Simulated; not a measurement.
Input:

Input:
```yaml
crystal:
  lattice:
    - [-3.0105429572, 3.0105429572, 5.5485038328]
    - [3.0105429572, -3.0105429572, 5.5485038328]
    - [3.0105429572, 3.0105429572, -5.5485038328]
  atoms:
    - { symbol: Si, position: [0.75, 0.75, 0.0] }
    - { symbol: Si, position: [0.25, 0.25, 0.0] }
    - { symbol: B, position: [0.3803037271, 0.8803037271, 0.2606074542] }
    - { symbol: B, position: [0.6196962729, 0.1196962729, 0.7393925459] }
    - { symbol: B, position: [0.8803037271, 0.6196962729, 0.5] }
    - { symbol: B, position: [0.1196962729, 0.3803037271, 0.5] }
    - { symbol: Mo, position: [0.0, 0.0, 0.0] }
    - { symbol: Mo, position: [0.5, 0.5, 0.0] }
    - { symbol: Mo, position: [0.8040983534, 0.973577268, 0.5] }
    - { symbol: Mo, position: [0.1959016466, 0.026422732, 0.5] }
    - { symbol: Mo, position: [0.973577268, 0.473577268, 0.1694789146] }
    - { symbol: Mo, position: [0.026422732, 0.526422732, 0.8305210854] }
    - { symbol: Mo, position: [0.473577268, 0.3040983534, 0.5] }
    - { symbol: Mo, position: [0.526422732, 0.6959016466, 0.5] }
    - { symbol: Mo, position: [0.3040983534, 0.8040983534, 0.8305210854] }
    - { symbol: Mo, position: [0.6959016466, 0.1959016466, 0.1694789146] }
kpoints:
  mp_grid: { grid: [10, 10, 10] }
hamiltonian:
  xc: r2scan
  pseudopotentials: { kind: paw }
scf:
  occupations: { method: gaussian, width: 0.05 }
relax:
  f_tol: 0.002
  max_steps: 60
  cell: { stress_tol: 0.015 }
output: { eigenvalues: true }
```

Output (shortened):

```
Pseudopotential: Si, paw, valence charge 4
Pseudopotential: B, paw, valence charge 3
Pseudopotential: Mo, paw, valence charge 14
Functional definition: r2SCAN
Crystal: 16 atoms, lattice volume = 201.153 Å³
Basis set: ecut = 500 eV, 5069 PW (Γ), exchange–correlation on 216×216×216 points (64 copies of the dense FFT grid, shifted against one another)
Bands: 96, of which v1, the nominal top of the filled ones, is band 80 counted from 1 (79 counted from 0)
Symmetry: 16 space group operations
Space group: I4/mcm (ITA 140), of the structure as read, at distance tolerance 5.9e-5 Å
k-points: 102 of 1000
SCF 1 converged in 8 iterations: F = -51587.123661 eV  dr2 = 6.19e-9
relax step   1: F+E_penalty+E_count = -51587.12366093 eV  Δ(F+E_penalty+E_count) = +0.000e0 eV  max|allowed force component| = 1.564e-2 eV/Å  Δτ_max = 0.0000 Å  P = -0.011 GPa  Ω = 201.153 Å³  (8 SCF iters, dr2 threshold 1.00e-7 eV, accepted)
Crystal: 16 atoms, lattice volume = 201.055 Å³
the search or the solves at the SCF's close seem to have found levels that the self-consistency loop had missed (the run counts 1) …
SCF 2 converged in 7 iterations: F = -51587.123947 eV  dr2 = 6.51e-9
relax step   2: F+E_penalty+E_count = -51587.12394661 eV  Δ(F+E_penalty+E_count) = -2.857e-4 eV  max|allowed force component| = 1.329e-2 eV/Å  Δτ_max = 0.0032 Å  P = +0.078 GPa  Ω = 201.055 Å³  energy of the carried Pulay correction = +3.982e-5 eV  (7 SCF …
Crystal: 16 atoms, lattice volume = 201.114 Å³
SCF 3 converged in 6 iterations: F = -51587.124010 eV  dr2 = 2.24e-9
relax step   3: F+E_penalty+E_count = -51587.12401004 eV  Δ(F+E_penalty+E_count) = -6.342e-5 eV  max|allowed force component| = 6.153e-3 eV/Å  Δτ_max = 0.0005 Å  P = +0.007 GPa  Ω = 201.114 Å³  energy of the carried Pulay correction = +1.573e-5 eV  (6 SCF …
Crystal: 16 atoms, lattice volume = 201.123 Å³
SCF 4 converged in 6 iterations: F = -51587.124027 eV  dr2 = 5.35e-10
relax step   4: F+E_penalty+E_count = -51587.12402667 eV  Δ(F+E_penalty+E_count) = -1.664e-5 eV  max|allowed force component| = 3.187e-3 eV/Å  Δτ_max = 0.0008 Å  P = -0.003 GPa  Ω = 201.123 Å³  energy of the carried Pulay correction = +1.198e-5 eV  (6 SCF …
Crystal: 16 atoms, lattice volume = 201.122 Å³
SCF 5 converged in 6 iterations: F = -51587.124032 eV  dr2 = 1.56e-10
relax step   5: F+E_penalty+E_count = -51587.12403235 eV  Δ(F+E_penalty+E_count) = -5.681e-6 eV  max|allowed force component| = 8.049e-4 eV/Å  Δτ_max = 0.0007 Å  P = -0.005 GPa  Ω = 201.122 Å³  energy of the carried Pulay correction = +1.246e-5 eV  (6 SCF …
Crystal: 16 atoms, lattice volume = 201.122 Å³
SCF 6 converged in 5 iterations: F = -51587.124016 eV  dr2 = 1.41e-12
relax step   6: F+E_penalty+E_count = -51587.12401623 eV  Δ(F+E_penalty+E_count) = +1.612e-5 eV  max|allowed force component| = 8.043e-4 eV/Å  Δτ_max = 0.0000 Å  P = -0.006 GPa  Ω = 201.122 Å³  stress off target by 6.56e-3 GPa  SCF on the basis re-selected at …
SCF converged after 5 iterations
Stability not checked: this state was not tested for a lower state beside it, because too few of the mixer's solves of this state at the end of the SCF gave a …
Free energy (F): -51587.124016 eV
Harris-Foulkes:  -51587.124016 eV  (|F-HF|=0.00e0)
Internal energy: -51587.111579 eV  (E = F + TS)
E sigma→0 (E₀):  -51587.117798 eV
Entropy (-TS):   -0.012437 eV (-0.777 meV/atom)
Fermi energy:    19.624705 eV
--- Per-component energies (eV) ---
  E_band       = -667.097236
  E_kinetic    = 4691.198618
  E_local      = -8790.373003  (includes V_loc(G=0)·N_el)
  E_nonlocal   = 1513.004011
  E_hartree    = 3019.810154
  E_xc         = -2024.025167
  E_vxc        = -2842.617153  (∫ρ·V_xc dr)
  E_paw        = -33530.671671  (= ΣΔE_a)
  E_vpaw       = -1459.976894  (= ΣTr[D̂ρ^β])
  E_aug_tail   = 0.000028  (compensation charges beyond the density's cutoff)
  E_vtau       = 182.046830  (kinetic-family band-sum trace: ∫τ·v_τ [+ j·A + Jᵃ·Aᵃ] dr)
  E_ewald      = -16463.615878
  E_core_change = -2.438671  (= ΣΔE_core)
  E_smearing   = -0.012437  (= −TS)
  E_closure    = 0.000000  (closes the sum)
  Σ components = -51587.124016   (vs F -51587.124016, Δ=0.00e0)
--- Forces (eV/Å), atoms counted from 1 ---
  atom   1  Si     0.00000000     0.00000000     0.00000000
  atom   2  Si     0.00000000     0.00000000     0.00000000
  atom   3  B      0.00033623     0.00033623     0.00000000
  atom   4  B     -0.00033623    -0.00033623     0.00000000
  atom   5  B     -0.00033623     0.00033623     0.00000000
  atom   6  B      0.00033623    -0.00033623     0.00000000
  atom   7  Mo     0.00000000     0.00000000     0.00000000
  atom   8  Mo     0.00000000     0.00000000     0.00000000
  atom   9  Mo     0.00035890    -0.00035890    -0.00080435
  atom  10  Mo    -0.00035890     0.00035890     0.00080435
  atom  11  Mo     0.00035890     0.00035890    -0.00080435
  atom  12  Mo    -0.00035890    -0.00035890     0.00080435
  atom  13  Mo    -0.00035890     0.00035890    -0.00080435
  atom  14  Mo     0.00035890    -0.00035890     0.00080435
  atom  15  Mo    -0.00035890    -0.00035890    -0.00080435
  atom  16  Mo     0.00035890     0.00035890     0.00080435
  max |Σ_I F_I| component: 1.73e-18 eV/Å
--- Stress (GPa, compression-positive) ---
       -0.004993       0.000000       0.000000
        0.000000      -0.004993       0.000000
        0.000000       0.000000      -0.006562
  P = ⅓ Tr σ = -0.0055 GPa (-0.055 kbar)
--- Band table (eV; the first three rows and the last of 102) ---
  k-point 0: bands = ["-43.7604", "-43.6470", "-43.5546", "-43.5431", "-43.5244", "-43.5244", "-43.5224", "-43.5036", "-43.5036", "-43.5028", "-17.5957", "-17.5558", "-17.5558", "-17.3869", "-17.3869", "-17.3429", "-17.3130", "-17.2634", "-17.2211", …
  k-point 1: bands = ["-43.7559", "-43.6523", "-43.5551", "-43.5443", "-43.5344", "-43.5245", "-43.5146", "-43.5111", "-43.4982", "-43.4958", "-17.5837", "-17.5565", "-17.5479", "-17.4095", "-17.3960", "-17.3356", "-17.3011", "-17.2823", "-17.2157", …
  k-point 2: bands = ["-43.7434", "-43.6646", "-43.5577", "-43.5530", "-43.5360", "-43.5290", "-43.5246", "-43.5008", "-43.4915", "-43.4857", "-17.5527", "-17.5500", "-17.5268", "-17.4461", "-17.4177", "-17.3660", "-17.3201", "-17.2252", "-17.1930", …
  k-point 101: bands = ["-43.7383", "-43.6470", "-43.6012", "-43.5406", "-43.5406", "-43.5386", "-43.5384", "-43.4872", "-43.4872", "-43.4670", "-17.5381", "-17.5075", "-17.5075", "-17.4944", "-17.4944", "-17.3399", "-17.2698", "-17.2595", "-17.1311", …
--- Relaxed structure (5 steps of the walk, 5 accepted, 1 SCFs on fresh bases) ---
  F+E_penalty+E_count = -51587.12401623 eV   max|allowed force component| = 8.043e-4 eV/Å   (the final SCF, on the basis selected at the relaxed cell)
  cell:  # Å, volume = 201.1221 Å³
    - [-3.010842769861199, 3.010842769861199, 5.546557927102015]
    - [3.010842769861199, -3.010842769861199, 5.546557927102015]
    - [3.010842769861199, 3.010842769861199, -5.546557927102015]
  atoms:
    - { symbol: Si, position: [0.7499999999999999, 0.7499999999999999, 0.0] }
    - { symbol: Si, position: [0.25, 0.25, 0.0] }
    - { symbol: B, position: [0.3799406365324698, 0.8799406365324698, 0.25988127306493947] }
    - { symbol: B, position: [0.6200593634675302, 0.12005936346753024, 0.7401187269350604] }
    - { symbol: B, position: [0.8799406365324697, 0.6200593634675302, 0.5] }
    - { symbol: B, position: [0.12005936346753024, 0.37994063653246973, 0.5] }
    - { symbol: Mo, position: [0.0, 0.0, 0.0] }
    - { symbol: Mo, position: [0.5, 0.5, 0.0] }
    - { symbol: Mo, position: [0.803839368844619, 0.9740446399839431, 0.5000000000000001] }
    - { symbol: Mo, position: [0.19616063115538104, 0.02595536001605686, 0.5000000000000001] }
    - { symbol: Mo, position: [0.9740446399839433, 0.4740446399839432, 0.17020527113932415] }
    - { symbol: Mo, position: [0.025955360016056778, 0.5259553600160568, 0.829794728860676] }
    - { symbol: Mo, position: [0.4740446399839432, 0.30383936884461904, 0.5000000000000001] }
    - { symbol: Mo, position: [0.5259553600160569, 0.696160631155381, 0.5000000000000001] }
    - { symbol: Mo, position: [0.303839368844619, 0.803839368844619, 0.8297947288606758] }
    - { symbol: Mo, position: [0.6961606311553808, 0.196160631155381, 0.17020527113932407] }
```

Cost: very roughly 10 core-minutes on shared cores.

The first step of the workflow began from a Materials Project structure, measured or hypothetical; the Crystallography Open Database files this formula in space group No. 140, but the cells were not matched. Whether it is the stable phase at ambient conditions was not checked. The r²SCAN relaxation kept the symmetry of its start; its stability against distortions is not shown here. No spin polarisation was allowed. Scalar-relativistic: spin–orbit coupling is off unless named, which matters more the heavier the elements.

Potentials: the later of the program's two PAW sets.

The program is a plane-wave DFT code.
